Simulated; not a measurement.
## Calculated ³³S NMR of the central transition for MoS₂

Cell: a Materials Project structure (computed, not necessarily an observed phase), taken as it stands.

```cif
data_MoS2
_symmetry_space_group_name_H-M 'P6_3/mmc'
_symmetry_Int_Tables_number 194
_cell_length_a 3.1854
_cell_length_b 3.1854
_cell_length_c 13.1784
_cell_angle_alpha 90.000
_cell_angle_beta 90.000
_cell_angle_gamma 120.000
loop_
_atom_site_label
_atom_site_type_symbol
_atom_site_symmetry_multiplicity
_atom_site_Wyckoff_symbol
_atom_site_fract_x
_atom_site_fract_y
_atom_site_fract_z
Mo Mo 2 b 0.0000 0.0000 0.2500
S S 4 f 0.3333 0.6667 0.3677
```

One atom of each set is listed.

Level of theory: DFT, PBE, plane waves and PAW, scalar-relativistic, collinear spin, 420 eV cutoff, Γ-centred 11×11×3 k-points, Fermi–Dirac smearing 0.02 eV. Start moments as typed (μB): 2 on each Mo, none on the rest.

³³S has I = 3/2 and Q = -69.40 mb (Pyykkö 2018); at 18.8 T its Larmor frequency is ν₀ = 61.5 MHz. Only the quadrupole interaction is simulated: positions count from each site's isotropic chemical shift, and shift anisotropy, dipolar and J coupling are left out.

(1) What does the ³³S spectrum (static powder) show for each site?

Answers

(1) 

| site | first shell | C_Q (MHz) | η | P_Q (MHz) | δ_QIS (ppm) | breadth (kHz) |
| --- | --- | --- | --- | --- | --- | --- |
| S | 3 Mo at 2.41 Å | 9.63 | 0.00 | 9.63 | -612 | 196 |

δ_QIS = −(ν_Q²/30ν₀²)[I(I+1) − 3/4](1 + η²/3) × 10⁶ ppm with ν_Q = 3|C_Q|/[2I(2I−1)]; it falls as 1/B₀² in ppm, and the breadth as 1/B₀ in kHz.

An axis of threefold or higher order runs through S, so V_zz lies along it and η is zero.

Without spin–orbit coupling (the program notes it for Mo) the gradients can shift by some per cent, and by up to a factor of two, as the program warns. The start moments die out, and the run ends without spin.

The run behind this (6 atoms in its input) took 9.2 s on 4 threads of Intel Xeon Platinum 8259CL (Skylake/Cascade Lake), with a peak memory of 0.68 GiB. The command was `dft run input.yaml --threads 4 --pin off --max-ram 10240MiB --backend cpu --events-out ev --progress --plain --runs-dir out`. The host was shared, and the program was a development build.
